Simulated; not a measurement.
hypothetical SnSe (zinc blende)

```
SnSe
1.0
    0.00000     6.77860     6.77860
    3.38930     3.38930     6.77860
    3.38930     3.38930     0.00000
Se Sn
2 2
Cartesian
  5.08395   5.08395   5.08395
  5.08395   8.47325   8.47325
  0.00000   0.00000   0.00000
  3.38930   6.77860  10.16790
```

A phonon eigenvector at X = (0.5, 0.5, 0.0) is frozen into this cell: atom i moves by Q times the vector below, so Q is the largest atomic displacement, in Å. The cell is held. It is one choice among 2 degenerate patterns. (q is in reciprocal vectors of the primitive cell; the cell shown is doubled to hold the pattern.)

```tsv
atom	x	y	z
Se1	0.000	1.000	0.000
Se2	0.000	-1.000	0.000
Sn3	0.137	0.000	0.000
Sn4	-0.137	0.000	0.000
```

Method: PBE (plane waves to 420 eV, PAW, scalar-relativistic). k mesh 12×12×12 (Γ-centred), Fermi-Dirac smearing 0.05 eV. The energy includes the smearing's −TS. As the smearing reaches across the gap at some points, energies and forces of such displacements shift with the k mesh and the smearing. SnSe was placed on the zincblende prototype; in this space group it isn't among the measured cells at hand, so it is a hypothetical phase, unless it forms under other conditions; the measured ambient cells at hand have space group No. 62. SnSe was relaxed with its symmetry unable to fall. The zero of ΔE is the undisplaced structure. The last digit holds for this mesh only.

```tsv
Q (Å)	ΔE (meV/cell)
-0.660	105.1
-0.550	22.0
-0.440	-23.7
-0.330	-36.7
-0.220	-26.9
-0.110	-9.1
0.000	0.0
0.110	-9.1
0.220	-26.9
0.330	-36.7
0.440	-23.7
0.550	22.0
0.660	105.1
```

**Question.** Is this a single well or a double well?

**Answer.** A double well: the undisplaced structure is a maximum between two minima.

**Question.** By a smooth curve, how deep is the well, measured from the undisplaced structure?

**Answer.** 37 meV/cell, cell held fixed.

**Question.** By a smooth curve through the points, how far does the most displaced atom move to reach the deepest minimum?

**Answer.** 0.33 Å from zero.

(A displaced cell: forces are minus the slopes of the energy, force constants its curvatures, and phonons follow from these.)
